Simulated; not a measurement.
A run. Input:

Input:
```yaml
crystal:
  lattice:
    - [8.0433601184, 0.0, 0.0]
    - [-4.0216800592, 6.9657541944, 0.0]
    - [0.0, 0.0, 3.0802438505]
  atoms:
    - { symbol: Ge, position: [0.8287151239, 0.235004556, 0.75] }
    - { symbol: Ge, position: [0.1712848761, 0.764995444, 0.25] }
    - { symbol: Ge, position: [0.5937105679, 0.8287151239, 0.25] }
    - { symbol: Ge, position: [0.4062894321, 0.1712848761, 0.75] }
    - { symbol: Ge, position: [0.764995444, 0.5937105679, 0.75] }
    - { symbol: Ge, position: [0.235004556, 0.4062894321, 0.25] }
    - { symbol: N, position: [0.6666666667, 0.3333333333, 0.75] }
    - { symbol: N, position: [0.3333333333, 0.6666666667, 0.25] }
    - { symbol: N, position: [0.6694035819, 0.9722478618, 0.75] }
    - { symbol: N, position: [0.3305964181, 0.0277521382, 0.25] }
    - { symbol: N, position: [0.69715572, 0.6694035819, 0.25] }
    - { symbol: N, position: [0.30284428, 0.3305964181, 0.75] }
    - { symbol: N, position: [0.0277521382, 0.69715572, 0.75] }
    - { symbol: N, position: [0.9722478618, 0.30284428, 0.25] }
kpoints:
  mp_grid: { grid: [4, 4, 9] }
hamiltonian:
  xc: r2scan
  pseudopotentials: { kind: paw }
scf:
  occupations: { method: fixed }
phonons:
  method: dfpt
  response_accuracy: low
  eigenvectors: true
  rigid_motions: translations
  dielectric: true
  raman: true
```

Output (shortened):

```
Pseudopotential: Ge, paw, valence charge 14
Pseudopotential: N, paw, valence charge 5
Functional definition: r2SCAN
Crystal: 14 atoms, lattice volume = 172.580 Å³
Basis set: ecut = 500 eV, 4421 PW (Γ), exchange–correlation on 300×300×120 points (125 copies of the dense FFT grid, shifted against one another)
Bands: 76, of which v1, the nominal top of the filled ones, is band 62 counted from 1 (61 counted from 0)
Symmetry: 12 space group operations
k-points: 74 of 144 (irreducible under 1 space group operation, time reversal used)
SCF 1 converged in 10 iterations: F = -28898.221807 eV  dr2 = 2.36e-11
── the response to a field inside a basis, on 6×6×12 k-points: an SCF that follows is theirs, and a resumed run solves both again ──
Crystal: 14 atoms, lattice volume = 172.580 Å³
Bands: 63, of which v1, the nominal top of the filled ones, is band 62 counted from 1 (61 counted from 0)
k-points: 108 of 432 (irreducible under 4 space group operations)
SCF 1 converged in 8 iterations: F = -28897.610710 eV  dr2 = 4.14e-11
phonon interpolation: 24 periodic images of 12 blocks of the force constants (a block to an ordered pair of atoms and a translation) lie up to 2.63e-3 Å …
SCF converged after 10 iterations
Free energy (F): -28898.221807 eV
Harris-Foulkes:  -28898.221807 eV  (|F-HF|=7.28e-12)
Internal energy: -28898.221807 eV  (E = F + TS)
E sigma→0 (E₀):  -28898.221807 eV
Fermi energy:    8.605220 eV
--- Per-component energies (eV) ---
  E_band       = -888.378618
  E_kinetic    = 1729.310990
  E_local      = -16747.545699  (includes V_loc(G=0)·N_el)
  E_nonlocal   = 2914.905228
  E_hartree    = 7199.519015
  E_xc         = -890.227148
  E_vxc        = -1082.117887  (∫ρ·V_xc dr)
  E_paw        = -13268.042054  (= ΣΔE_a)
  E_vpaw       = -2163.493877  (= ΣTr[D̂ρ^β])
  E_aug_tail   = 0.000266  (compensation charges beyond the density's cutoff)
  E_vtau       = 61.524512  (kinetic-family band-sum trace: ∫τ·v_τ [+ j·A + Jᵃ·Aᵃ] dr)
  E_ewald      = -9829.391294
  E_core_change = -6.751111  (= ΣΔE_core)
  E_smearing   =  0.000000  (= −TS)
  E_closure    = 0.000000  (closes the sum)
  Σ components = -28898.221807   (vs F -28898.221807, Δ=0.00e0)
--- Band table (eV; the first three rows and the last of 74) ---
  k-point 0: bands = ["-16.5261", "-16.4959", "-16.4950", "-16.4950", "-16.4465", "-16.4446", "-16.4446", "-16.4017", "-16.3728", "-16.3584", "-16.3584", "-16.3480", "-16.3480", "-16.3450", "-16.3450", "-16.3289", "-16.3289", "-16.3181", "-16.2522", …
  k-point 1: bands = ["-16.5164", "-16.4909", "-16.4884", "-16.4884", "-16.4465", "-16.4381", "-16.4381", "-16.3941", "-16.3778", "-16.3687", "-16.3687", "-16.3422", "-16.3422", "-16.3364", "-16.3364", "-16.3296", "-16.3296", "-16.3193", "-16.2518", …
  k-point 2: bands = ["-16.4976", "-16.4840", "-16.4783", "-16.4783", "-16.4439", "-16.4389", "-16.4389", "-16.3915", "-16.3685", "-16.3629", "-16.3629", "-16.3330", "-16.3330", "-16.3272", "-16.3272", "-16.3226", "-16.3226", "-16.3194", "-16.2509", …
  k-point 73: bands = ["-16.4925", "-16.4919", "-16.4818", "-16.4792", "-16.4741", "-16.4725", "-16.4108", "-16.4072", "-16.3321", "-16.3314", "-16.3285", "-16.3272", "-16.3149", "-16.3144", "-16.2956", "-16.2951", "-16.2920", "-16.2915", "-16.2550", …
--- Phonons (Γ-DFPT): 8 representative perturbations + reference, on 74 of 144 k-points (Σ response iterations 59) ---
  ASR residual: 3.473e-3 → 0.000e0 eV/Å²; symmetrization residual: 3.321e-4 eV/Å²
  ASR residual per site (eV/Å²): 1.51e-4 1.51e-4 1.51e-4 1.51e-4 1.51e-4 1.51e-4 3.47e-3 3.47e-3 4.94e-4 4.94e-4 3.71e-4 3.71e-4 4.63e-4 4.63e-4
  Γ frequencies (cm⁻¹): 0.00 0.00 0.00 112.68 117.63 117.63 131.25 131.25 159.93 172.29 172.29 172.86 239.49 246.06 279.82 279.82 283.83 283.83 318.74 321.43 342.87 342.87 373.74 380.01 380.01 447.78 723.71 741.94 741.94 755.50 755.50 760.47 760.47 773.31 …
  ε∞ (high-frequency dielectric tensor):
        4.727143     0.000000     0.000000
        0.000000     4.727143     0.000000
        0.000000     0.000000     4.865937
  ε⁰ (static dielectric tensor: ions relaxed, cell fixed):
        9.381268     0.000000     0.000000
        0.000000     9.381268     0.000000
        0.000000     0.000000     9.221941
  ε⁰ − ε∞ (ionic part):
        4.654125     0.000000     0.000000
        0.000000     4.654125     0.000000
        0.000000     0.000000     4.356003
  softest optical mode at Γ: 112.68 cm⁻¹; the repairs (sum rule, projections) moved no ω² at Γ by more than (18.41 cm⁻¹)²
  Born effective charges Z* (e; rows j = field, columns β = displacement):
    site 0:
         3.20792   -0.00180    0.00000
        -0.01323    3.60056    0.00000
         0.00000    0.00000    3.41406
    site 1:
         3.20792   -0.00180    0.00000
        -0.01323    3.60056    0.00000
         0.00000    0.00000    3.41406
    site 2:
         3.50891   -0.16055    0.00000
        -0.17198    3.29957    0.00000
         0.00000    0.00000    3.41406
    site 3:
         3.50891   -0.16055    0.00000
        -0.17198    3.29957    0.00000
         0.00000    0.00000    3.41406
    site 4:
         3.49590    0.17949    0.00000
         0.16806    3.31259    0.00000
         0.00000    0.00000    3.41406
    site 5:
         3.49590    0.17949    0.00000
         0.16806    3.31259    0.00000
         0.00000    0.00000    3.41406
    site 6:
        -3.00062    0.01963    0.00000
        -0.01963   -3.00062    0.00000
         0.00000    0.00000   -1.63104
    site 7:
        -3.00062    0.01963    0.00000
        -0.01963   -3.00062    0.00000
         0.00000    0.00000   -1.63104
    site 8:
        -1.54607   -0.03066    0.00000
        -0.00615   -3.26201    0.00000
         0.00000    0.00000   -2.87038
    site 9:
        -1.54607   -0.03066    0.00000
        -0.00615   -3.26201    0.00000
         0.00000    0.00000   -2.87038
    site 10:
        -2.81708    0.73997    0.00000
         0.76448   -1.99099    0.00000
         0.00000    0.00000   -2.87038
    site 11:
        -2.81708    0.73997    0.00000
         0.76448   -1.99099    0.00000
         0.00000    0.00000   -2.87038
    site 12:
        -2.84896   -0.74608    0.00000
        -0.72157   -1.95911    0.00000
         0.00000    0.00000   -2.87038
    site 13:
        -2.84896   -0.74608    0.00000
        -0.72157   -1.95911    0.00000
         0.00000    0.00000   -2.87038
  Z* charge neutrality: 3.139e-2 e pre-enforcement
  solved inside a basis spanned on kpoints, on 6×6×12 k-points, taken by the longest dipole's decay: ε∞ is read to err by 3.0e-2, Z* by 9.3e-2 e (field_mesh …
  Raman tensors (in the event stream and the table raman_tensors.tsv) …
  optical modes at Γ without the LO–TO term, one row a degenerate level:
      ω (cm⁻¹)  modes    IR ((D/Å)²/amu)  static Raman (Å⁴/amu)  depolarisation
        112.68      1             0.0000                 8.6086           0.000
        117.63      2             0.0000                 1.3522           0.750
        131.25      2             0.0000                 3.4755           0.750
        159.93      1             0.0000                 0.0000               —
        172.29      2             0.0000                 0.0000               —
        172.86      1             0.0000                 0.0000               —
        239.49      1             8.8794                 0.0000               —
        246.06      1             0.0000                 0.0000               —
        279.82      2            16.4699                 0.0000               —
        283.83      2             0.0000                 9.1501           0.750
        318.74      1             0.0000                 0.0000               —
        321.43      1             0.0000                 1.3558           0.296
        342.87      2            25.2232                 0.0000               —
        373.74      1             0.0000                 0.0000               —
        380.01      2             0.0000                 6.9360           0.750
        447.78      1             0.0000                10.0396           0.290
        723.71      1           103.5215                 0.0000               —
        741.94      2             0.0000                32.4974           0.750
        755.50      2             0.0000                 0.0000               —
        760.47      2           187.6448                 0.0000               —
        773.31      1             0.0000                 0.0000               —
        799.96      1             0.0000                29.2108           0.049
        811.61      2             0.0000                19.2856           0.750
        900.18      2             0.0000                25.1170           0.750
        901.01      2             3.0947                 0.0000               —
        916.23      1             0.0000                 0.0000               —
  optical modes at Γ + LO–TO along q̂ = [1.0000, 0.0000, 0.0000]:
      ω (cm⁻¹)  modes    IR ((D/Å)²/amu)  static Raman (Å⁴/amu)  depolarisation
        112.68      1             0.0000                 8.6086           0.000
        117.63      2             0.0000                 1.3522           0.750
        131.25      2             0.0000                 3.4755           0.750
        159.93      1             0.0000                 0.0000               —
        172.29      2             0.0000                 0.0000               —
        172.86      1             0.0000                 0.0000               —
        239.49      1             8.8794                 0.0000               —
        246.06      1             0.0000                 0.0000               —
        279.82      1             8.2350                 0.0000               —
        283.83      2             0.0000                 9.1501           0.750
        294.40      1             1.1157                 0.0000               —
        318.74      1             0.0000                 0.0000               —
        321.43      1             0.0000                 1.3558           0.296
        342.87      1            12.6116                 0.0000               —
        373.74      1             0.0000                 0.0000               —
        379.57      1             7.1910                 0.0000               —
        380.01      2             0.0000                 6.9360           0.750
        447.78      1             0.0000                10.0396           0.290
        723.71      1           103.5215                 0.0000               —
        741.94      2             0.0000                32.4974           0.750
        755.50      2             0.0000                 0.0000               —
        760.47      1            93.8224                 0.0000               —
        773.31      1             0.0000                 0.0000               —
        799.96      1             0.0000                29.2108           0.049
        811.61      2             0.0000                19.2856           0.750
        890.72      1            22.0939                 0.0000               —
        900.18      2             0.0000                25.1170           0.750
        901.01      1             1.5473                 0.0000               —
        916.23      1             0.0000                 0.0000               —
        930.43      1            85.8158                 0.0000               —
  optical modes at Γ + LO–TO along q̂ = [0.0000, 1.0000, 0.0000]:
      ω (cm⁻¹)  modes    IR ((D/Å)²/amu)  static Raman (Å⁴/amu)  depolarisation
        112.68      1             0.0000                 8.6086           0.000
        117.63      2             0.0000                 1.3522           0.750
        131.25      2             0.0000                 3.4755           0.750
        159.93      1             0.0000                 0.0000               —
        172.29      2             0.0000                 0.0000               —
        172.86      1             0.0000                 0.0000               —
        239.49      1             8.8794                 0.0000               —
        246.06      1             0.0000                 0.0000               —
        279.82      1             8.2350                 0.0000               —
        283.83      2             0.0000                 9.1501           0.750
        294.40      1             1.1157                 0.0000               —
        318.74      1             0.0000                 0.0000               —
        321.43      1             0.0000                 1.3558           0.296
        342.87      1            12.6116                 0.0000               —
        373.74      1             0.0000                 0.0000               —
        379.57      1             7.1910                 0.0000               —
        380.01      2             0.0000                 6.9360           0.750
        447.78      1             0.0000                10.0396           0.290
        723.71      1           103.5215                 0.0000               —
        741.94      2             0.0000                32.4974           0.750
        755.50      2             0.0000                 0.0000               —
        760.47      1            93.8224                 0.0000               —
        773.31      1             0.0000                 0.0000               —
        799.96      1             0.0000                29.2108           0.049
        811.61      2             0.0000                19.2856           0.750
        890.72      1            22.0939                 0.0000               —
        900.18      2             0.0000                25.1170           0.750
        901.01      1             1.5473                 0.0000               —
        916.23      1             0.0000                 0.0000               —
        930.43      1            85.8158                 0.0000               —
  optical modes at Γ + LO–TO along q̂ = [0.0000, 0.0000, 1.0000]:
      ω (cm⁻¹)  modes    IR ((D/Å)²/amu)  static Raman (Å⁴/amu)  depolarisation
        112.68      1             0.0000                 8.6086           0.000
        117.63      2             0.0000                 1.3522           0.750
        131.25      2             0.0000                 3.4755           0.750
        159.93      1             0.0000                 0.0000               —
        172.29      2             0.0000                 0.0000               —
        172.86      1             0.0000                 0.0000               —
        246.06      1             0.0000                 0.0000               —
        267.61      1             3.5094                 0.0000               —
        279.82      2            16.4699                 0.0000               —
        283.83      2             0.0000                 9.1501           0.750
        318.74      1             0.0000                 0.0000               —
        321.43      1             0.0000                 1.3558           0.296
        342.87      2            25.2232                 0.0000               —
        373.74      1             0.0000                 0.0000               —
        380.01      2             0.0000                 6.9360           0.750
        447.78      1             0.0000                10.0396           0.290
        741.94      2             0.0000                32.4974           0.750
        755.50      2             0.0000                 0.0000               —
        760.47      2           187.6448                 0.0000               —
        773.31      1             0.0000                 0.0000               —
        799.96      1             0.0000                29.2108           0.049
        811.61      2             0.0000                19.2856           0.750
        891.61      1           108.8916                 0.0000               —
        900.18      2             0.0000                25.1170           0.750
        901.01      2             3.0947                 0.0000               —
        916.23      1             0.0000                 0.0000               —
```

Cost: very roughly 3 core-hours on shared cores.

Space group P6_3/m. The r²SCAN relaxation kept the symmetry of its start; phonons on a q-mesh show no instability. Spin–orbit coupling is left out wherever it is not named.

Potentials: the later of the program's two PAW sets.

The program is a plane-wave DFT code.
